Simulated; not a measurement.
acetone on a (111) slab of Ge (Fd-3m (No. 227)), 4 planes, outer planes Ge (top) and Ge (bottom), its top face closed with H, its bottom face closed with H, 1 a cell of 56.3 Å², relaxed and still whole (its atoms last):

```
CELL_PARAMETERS angstrom
8.06015 0.00000 0.00000
-4.03007 6.98029 0.00000
0.00000 0.00000 28.95318
ATOMIC_POSITIONS crystal
Ge 0.66667 0.33333 0.32915
Ge 0.66667 0.83333 0.32915
Ge 0.16667 0.33333 0.32915
Ge 0.16667 0.83333 0.32915
Ge 0.50000 0.50000 0.35756
Ge 0.50000 0.00000 0.35756
Ge 0.00000 0.50000 0.35756
Ge 0.00000 0.00000 0.35756
Ge 0.00013 0.49937 0.44227
Ge 0.99895 0.99968 0.44216
Ge 0.49986 0.50041 0.44227
Ge 0.50093 0.99922 0.44185
Ge 0.83354 0.66629 0.46936
Ge 0.83305 0.16652 0.46976
Ge 0.33313 0.66697 0.46958
Ge 0.33343 0.16549 0.46833
H 0.66655 0.33371 0.27547
H 0.66680 0.83261 0.27547
H 0.16686 0.33320 0.27547
H 0.16632 0.83323 0.27547
H 0.83382 0.66716 0.52315
H 0.83207 0.16554 0.52337
H 0.33318 0.66875 0.52319
H 0.33449 0.16193 0.52202
C 0.45194 0.44684 0.60259
C 0.23718 0.31362 0.60101
C 0.16458 0.10907 0.61647
O 0.12813 0.36791 0.58791
H 0.52350 0.39188 0.58003
H 0.50669 0.45206 0.63769
H 0.48841 0.59091 0.59138
H 0.00922 0.02359 0.61180
H 0.23523 0.04496 0.59681
H 0.20083 0.10702 0.65303
```

The calculation used DFT PBE+D3(BJ), scalar-relativistic, plane waves, PAW. Settings: cutoff 420 eV, Γ-centred mesh 3×3×1 on the computed 34-atom cell, Gaussian smearing of 0.10 eV; no spin polarisation. A dipole correction removes the field between periodic images along c.

It binds with 0.27 eV a molecule against the clean slab and the free molecule (no zero-point or thermal terms); its shortest contact is H–H 2.34 Å. Take first-order desorption with no barrier to adsorption, no reaction on the face and an assumed prefactor of 10^13 s⁻¹.

(1) How long does a molecule stay at 473 K?

(2) Where does its peak lie in a desorption experiment heated at 2 K/s?

(3) Is this physisorption or chemisorption?

## Answers

(1) τ = ν⁻¹·exp(E/k_BT) with k_BT = 0.0408 eV: E/k_BT = 6.6, so τ ≈ 8×10^-11 s. At about one hit a site a second (10⁻⁶ mbar) the coverage is near τ × 1 s⁻¹, so a layer needs more than atmospheric pressure.

(2) The peak obeys E/(k_B·T_p²) = (ν/β)·exp(−E/k_BT_p). Solving gives T_p ≈ 103 K (E/k_BT_p = 30.5). An error of 0.1 eV in E moves it by about 38 K, and larger molecules have larger prefactors, which lowers it.

(3) The tightest contact, C–Ge 4.21 Å, is 2.15 times the sum of covalent radii, and deformation and lateral interaction add up to -0.03 eV; under 0.01 e cross the plane between them. This is physisorption.

Wall time of the runs, where recorded: PBE+D3(BJ) cell relaxation (2 atoms), 4.9 s; PBE+D3(BJ) single point (3 runs, 10 to 34 atoms), 15 to 90 s each; PBE+D3(BJ) relaxation (3 runs, 10 to 34 atoms), 21 s to 90 min each. They ran on 4 threads of various Arm Neoverse and Intel Xeon processors. Launch command of the longest: `dft run input.yaml --threads 4 --pin off --max-ram 10240MiB --backend cpu --events-out ev --progress --plain --runs-dir out`. The times give a sense of scale, and aren't a controlled comparison. The hosts were shared, and the program was a development build.
